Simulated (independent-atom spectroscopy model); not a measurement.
# Ion backscattering of Mn₃CrTe₄

Material: Mn₃CrTe₄, density 6.503 g/cm³ (from a DFT-relaxed cell). Simulated ion backscattering from a thin film (Rutherford cross sections with L'Ecuyer screening, mean atomic weights, no energy loss or resonances); ideal resolution, and atoms about as light as the ion give no peak.

Conditions: 1 MeV ⁴He ions, scattering angle 165°.

```csv
energy (keV),assignment,relative intensity,kinematic factor,cross section (b/sr)
738,Cr,5.3,0.7384,3.03
751,Mn,17.4,0.7505,3.29
884,Te,100.0,0.8839,14.2
```

**Question.** How do the shares of the listed intensity compare with the atomic fractions?

**Answer.** Te: 81.5 % of the intensity, 50.0 % of the atoms; Mn: 14.2 % of the intensity, 37.5 % of the atoms; Cr: 4.4 % of the intensity, 12.5 % of the atoms. The Rutherford cross section grows roughly as Z².
